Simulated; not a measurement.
According to PBE (plane waves, PAW), Na in the hcp (Mg type) structure (P6_3/mmc) relaxes to a = 3.723 Å, c = 6.175 Å. Na has 12 nearest neighbours from 3.72 Å (anticuboctahedral).

Electronic character: metallic (no gap).

The workflow started from a Materials Project entry (that database holds measured and hypothetical structures alike); the Crystallography Open Database files this formula in space group No. 194, but the cells were not matched. It is not the phase usual at ambient conditions (space group No. 229). Symmetry was held in the PBE relaxation; its stability against distortions is not shown here. Axis ratios of metals converge slowly with the k-mesh, so a and c are less sure than the volume.

Potentials: the earlier of the program's two PAW sets.
